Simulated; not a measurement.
Ag2Rh:
```
CELL_PARAMETERS angstrom
      4.67282     0.00000     0.00000
     -2.33641     4.04678     0.00000
      0.00000     0.00000    26.00000
ATOMIC_POSITIONS crystal
  Ag 0.33333 0.66667 0.50000
  Ag 0.66667 0.33333 0.50000
  Rh 0.00000 0.00000 0.50000
```
The run is spin-polarised; directions of the spins, atom by atom: 0 0 ↑.
Free-standing layer in the xy plane with vacuum along z and no interaction between images.

Relaxed with r²SCAN+D4.

### Question
Tabulate the total density of states from DFT-r²SCAN+D4 with PAW potentials.

### Answer
States/eV per cell of 3 atoms, means over 0.25 eV bins, energy of the bin centre from the Fermi level.

```tsv
E (eV)	total
-6.20	0.00
-5.95	0.87
-5.70	4.28
-5.45	3.73
-5.20	6.82
-4.95	5.69
-4.70	3.53
-4.45	7.69
-4.20	10.32
-3.95	6.43
-3.70	7.87
-3.45	8.75
-3.20	12.78
-2.95	3.42
-2.70	2.34
-2.45	2.23
-2.20	3.52
-1.95	3.21
-1.70	3.33
-1.45	5.31
-1.20	11.12
-0.95	2.99
-0.70	5.42
-0.45	0.63
-0.20	1.35
0.05	1.52
0.30	0.78
0.55	1.18
0.80	4.08
1.05	0.92
1.30	1.01
1.55	1.09
1.80	1.13
2.05	1.18
2.30	1.37
2.55	1.22
2.80	1.45
3.05	1.51
3.30	1.15
3.55	1.37
3.80	1.22
4.05	1.20
4.30	1.21
4.55	0.99
```

Space group P6/mmm. The layer was typed in or built on a layer type; whether it exists free-standing was not checked. It is flat by the symmetry kept. Symmetry was held in the r²SCAN+D4 relaxation; its stability against distortions is not shown here. Spin order of the final state: ferromagnetic, the only order run, not a proven ground state. Other orbital occupations within this spin state were not tried. The pairwise dispersion correction was not fitted to metals. Scalar-relativistic: spin–orbit coupling is off unless named, which matters more the heavier the elements.

Potentials: the later of the program's two PAW sets.
